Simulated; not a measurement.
Mg₃Sb₂:
```
Mg3Sb2
1.0
    4.55164     0.00000     0.00000
   -2.27582     3.94183     0.00000
    0.00000     0.00000     7.17682
Sb Mg
2 3
Direct
  0.33333   0.66667   0.22417
  0.66667   0.33333   0.77583
  0.00000   0.00000   0.00000
  0.33333   0.66667   0.63265
  0.66667   0.33333   0.36735
```

Relaxed with PBEsol. Independent-particle spectrum: no excitons, no local fields, no scissors shift; 0.1 eV broadening; ε₁ of the summed bands alone.

Problem. Tabulate the dielectric function from PBEsol in a plane-wave PAW code.

Solution. 

```csv
E (eV),ε₁ xx,ε₂ xx,ε₁ zz,ε₂ zz
0.0,14.75,0.00,17.21,0.00
0.3,14.90,0.00,17.46,0.00
0.6,15.41,0.00,18.29,0.00
0.9,16.40,0.00,20.06,0.00
1.2,18.44,0.04,24.18,0.75
1.5,20.94,2.98,27.96,10.18
1.8,22.51,4.46,24.22,14.81
2.1,28.25,7.30,22.65,15.46
2.4,32.99,20.98,25.29,25.19
2.7,17.81,35.78,11.20,38.97
3.0,3.74,31.54,-3.65,28.67
3.3,-4.29,28.00,-5.91,20.30
3.6,-7.44,20.20,-4.43,19.09
3.9,-7.85,16.17,-8.14,17.23
4.2,-7.94,13.59,-9.82,13.16
4.5,-9.20,10.38,-9.05,9.15
4.8,-7.96,7.43,-8.14,6.89
5.1,-7.20,5.99,-6.98,5.46
5.4,-6.29,4.79,-6.45,4.62
5.7,-5.58,3.91,-5.87,3.40
6.0,-4.94,3.26,-5.03,2.69
6.3,-4.51,2.85,-4.34,2.22
6.6,-4.19,2.16,-3.89,1.85
6.9,-3.59,1.74,-3.48,1.55
7.2,-3.14,1.50,-2.98,1.23
7.5,-2.81,1.29,-2.63,1.06
7.8,-2.50,1.11,-2.25,0.94
8.1,-2.23,0.96,-2.01,0.89
8.4,-2.00,0.81,-1.81,0.74
8.7,-1.78,0.69,-1.58,0.70
9.0,-1.56,0.58,-1.43,0.59
9.3,-1.38,0.50,-1.24,0.52
9.6,-1.17,0.42,-1.04,0.51
9.9,-1.02,0.38,-0.96,0.46
10.2,-0.87,0.34,-0.85,0.43
10.5,-0.72,0.32,-0.74,0.38
10.8,-0.61,0.32,-0.64,0.33
11.1,-0.53,0.30,-0.53,0.30
11.4,-0.43,0.30,-0.43,0.29
11.7,-0.37,0.29,-0.37,0.28
12.0,-0.31,0.27,-0.30,0.25
```

Problem. From ε at 2.0 eV (xx: 25.37 + 5.50i), find n, k, the normal reflectivity and the absorption coefficient.

Solution. n = 5.07, k = 0.543, R = 45 %, α = 2kE/ħc = 110000 cm⁻¹.

With all bands, ε∞ without local fields is 14.8 (xx = yy), 17.3 (zz).

Space group P-3m1 (La2O3 or Ni2Al3 type). The cell was relaxed with PBEsol under the symmetry of its start. Scalar-relativistic: spin–orbit coupling is off unless named, which matters more the heavier the elements.

Potentials: the later of the program's two PAW sets.
